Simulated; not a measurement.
# Relaxing vanadium (A15)

The calculation used DFT, PBEsol, plane waves (420 eV) with PAW, scalar-relativistic. (PAW data from PBE, frozen cores regenerated.)

k-point mesh 5×5×5, Fermi-Dirac smearing 0.1 eV, no spin polarisation. Cell and atoms relax.

Starting structure:

```yaml
crystal:
  lattice:
    - [4.80030, 0.00000, 0.00000]
    - [0.00000, 4.80030, 0.00000]
    - [0.00000, 0.00000, 4.80030]
  atoms:
    - { symbol: V, position: [0.00000, 0.00000, 0.00000] }
    - { symbol: V, position: [0.50000, 0.50000, 0.50000] }
    - { symbol: V, position: [0.25000, 0.00000, 0.50000] }
    - { symbol: V, position: [0.75000, 0.00000, 0.50000] }
    - { symbol: V, position: [0.50000, 0.25000, 0.00000] }
    - { symbol: V, position: [0.50000, 0.75000, 0.00000] }
    - { symbol: V, position: [0.00000, 0.50000, 0.25000] }
    - { symbol: V, position: [0.00000, 0.50000, 0.75000] }
```

Problem. The pressure at the start is -8.2 GPa. By how much does the volume change?

Solution. From 13.83 to 13.21 Å³ per atom, -4.4 %. The final cell has a = 4.728 Å.

Problem. How much energy does the relaxation gain?

Solution. 16.2 meV per atom.

Run time: the PBEsol relaxation behind this (8 atoms in its input) took 5.5 s of wall time on 4 threads of Arm Neoverse V2, with a peak memory of 0.51 GiB. Launch command: `dft run input.yaml --threads 4 --pin off --max-ram 8192MiB --backend cpu --events-out ev --progress --plain --runs-dir out`. The host was shared, so the time is rough. The program was a development build.
